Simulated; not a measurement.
LaScO2F:
Space group P4/mmm (No. 123); a = b = 4.106 Å, c = 3.993 Å, α = β = γ = 90.00°

```
atom  site  symmetry       x       y       z
----  ----  --------  ------  ------  ------
La      1d     4/mmm  0.5000  0.5000  0.5000
Sc      1a     4/mmm  0.0000  0.0000  0.0000
O       2f      mmm.  0.0000  0.5000  0.0000
F       1b     4/mmm  0.0000  0.0000  0.5000
```

Relaxed at zero pressure with PBEsol in a plane-wave PAW code.

**Question.** The volume is lowered by 3 % and shape and atoms relax at that volume. What pressure results, and how do the axes share the change?

**Answer.** 4.6 GPa; a -1.0 %, b -1.0 %, c -1.1 %; the energy rises by 6 meV/atom.

**Question.** Give the new structure.

**Answer.** 
Space group P4/mmm (No. 123); a = b = 4.0659 Å, c = 3.9503 Å, α = β = γ = 90.00°

| atom | site | symmetry | x | y | z |
|---|---|---|---|---|---|
| La | 1d | 4/mmm | 0.5000 | 0.5000 | 0.5000 |
| Sc | 1a | 4/mmm | 0.0000 | 0.0000 | 0.0000 |
| O | 2f | mmm. | 0.0000 | 0.5000 | 0.0000 |
| F | 1b | 4/mmm | 0.0000 | 0.0000 | 0.5000 |

The phase is kept; no other phase was compared at this pressure.

The start of the workflow was typed in or built on a structure type; neither database checked (COD, Materials Project) lists it. Whether it is the stable phase at ambient conditions was not checked. Symmetry was held in the PBEsol relaxation. At this level the phase is dynamically unstable (imaginary phonons). The run is not spin-polarised. The volume moved by -21 % from the start of the relaxation. Scalar-relativistic: spin–orbit coupling is off unless named, which matters more the heavier the elements.

Potentials: the earlier of the program's two PAW sets. The files were generated under PBE; for other functionals the program regenerates the frozen cores, and for LDA and PBEsol the local potential too.
